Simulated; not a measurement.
Molecular dynamics on a 2×2×1 supercell (16 atoms) of AgF (wurtzite), relaxed with r2SCAN. Forces come from PBEsol: a Langevin thermostat at fixed volume, 800 K, steps of 1.5 fs. Classical nuclei, no spin polarisation; a few dozen steps show the first response, not equilibrium. The structure comes from a prototype and may be hypothetical.

```yaml
crystal:
  lattice:
    - [6.1718577773, 0.0, 0.0]
    - [-3.0859288886, 5.3449856237, 0.0]
    - [0.0, 0.0, 7.4438726084]
  atoms:
    - { symbol: Ag, position: [0.1666666667, 0.3333333333, 0.0432209601] }
    - { symbol: Ag, position: [0.3333333333, 0.1666666667, 0.5432209601] }
    - { symbol: F, position: [0.1666666667, 0.3333333333, 0.3317790399] }
    - { symbol: F, position: [0.3333333333, 0.1666666667, 0.8317790399] }
    - { symbol: Ag, position: [0.1666666667, 0.8333333333, 0.0432209601] }
    - { symbol: Ag, position: [0.3333333333, 0.6666666667, 0.5432209601] }
    - { symbol: F, position: [0.1666666667, 0.8333333333, 0.3317790399] }
    - { symbol: F, position: [0.3333333333, 0.6666666667, 0.8317790399] }
    - { symbol: Ag, position: [0.6666666667, 0.3333333333, 0.0432209601] }
    - { symbol: Ag, position: [0.8333333333, 0.1666666667, 0.5432209601] }
    - { symbol: F, position: [0.6666666667, 0.3333333333, 0.3317790399] }
    - { symbol: F, position: [0.8333333333, 0.1666666667, 0.8317790399] }
    - { symbol: Ag, position: [0.6666666667, 0.8333333333, 0.0432209601] }
    - { symbol: Ag, position: [0.8333333333, 0.6666666667, 0.5432209601] }
    - { symbol: F, position: [0.6666666667, 0.8333333333, 0.3317790399] }
    - { symbol: F, position: [0.8333333333, 0.6666666667, 0.8317790399] }
kpoints:
  mp_grid: { grid: [3, 3, 2] }
hamiltonian:
  xc: pbesol
scf:
  occupations: { method: fermi_dirac, width: 0.069 }
md:
  ensemble: nvt_langevin
  temperature: 800
  timestep: 1.5
  n_steps: 30
  initial_velocities: maxwell_boltzmann
  seed: 9880
```

Command: `dft run input.yaml --threads 4 --pin off --max-ram 3686MiB --backend cpu --events-out ev --progress --plain --runs-dir out`. Wall time 4.9 min on 4 threads of AMD EPYC (Zen 3), on a shared host, load about 0.8 per core; peak host memory 1.1 GiB.

```tsv
step	t (fs)	T (K)	free energy F from step 0 (meV/atom)	kinetic energy (meV/atom)	largest force (eV/Å)
0	0	750	0.0	96.9	0.08
1	1.5	715	0.1	92.4	0.17
2	3	694	0.6	89.7	0.24
3	4.5	671	1.6	86.7	0.32
4	6	685	3.0	88.5	0.41
5	7.5	597	4.8	77.2	0.51
6	9	608	6.9	78.6	0.60
7	10.5	570	9.0	73.7	0.68
8	12	535	11.1	69.2	0.75
9	13.5	471	13.2	60.9	0.85
10	15	471	15.2	60.8	0.93
11	16.5	431	17.0	55.7	1.00
12	18	391	18.7	50.5	1.05
13	19.5	395	20.2	51.1	1.10
14	21	401	21.4	51.8	1.16
15	22.5	402	22.4	51.9	1.20
16	24	423	23.0	54.7	1.23
17	25.5	454	23.0	58.6	1.23
18	27	498	23.0	64.4	1.19
19	28.5	529	22.9	68.4	1.18
20	30	533	22.6	68.9	1.14
21	31.5	529	22.3	68.4	1.09
22	33	538	22.1	69.6	1.02
23	34.5	513	22.3	66.3	0.94
24	36	526	22.5	67.9	0.83
25	37.5	549	22.8	70.9	0.89
26	39	600	23.1	77.6	0.95
27	40.5	602	23.8	77.8	1.01
28	42	579	24.6	74.8	1.09
29	43.5	537	25.5	69.5	1.17
30	45	504	26.7	65.2	1.23
```

The temperature starts at 750 K, is lowest at step 12 (391 K, 18 fs) and ends at 504 K. The thermostat hasn't had time to restore it. By the last step the atoms have moved 0.21 Å in the root mean square, the drift of the whole cell taken out, 0.46 Å at most.

Positions (Å) and forces (eV/Å) at step 30:
```
Ag   0.039   1.783   0.312    -0.250   0.137  -0.373
Ag   1.513   0.931   4.074     0.067  -0.096  -0.535
F   -0.024   1.659   2.380    -0.102   0.097   0.425
F    1.374   1.009   6.168     0.089  -0.023   0.101
Ag  -1.602   4.397   0.354    -0.014  -0.075  -0.049
Ag   0.142   3.506   4.050     0.077  -0.110  -0.845
F   -1.104   4.568   2.391    -0.521   0.137   0.205
F   -0.114   3.754   6.036    -0.126  -0.240   1.062
Ag   3.016   1.657   0.321     0.182   0.037  -0.002
Ag   4.500   0.965   3.954     0.126   0.082  -0.829
F    2.978   2.060   2.469     0.144  -0.128  -0.126
F    4.492   0.769   5.966     0.017   0.196   1.215
Ag   1.437   4.566   0.314    -0.115   0.024   0.020
Ag   3.276   3.663   4.118    -0.087   0.058  -0.045
F    1.524   4.469   2.447     0.352   0.009   0.025
F    3.018   3.635   6.320     0.161  -0.104  -0.247
```
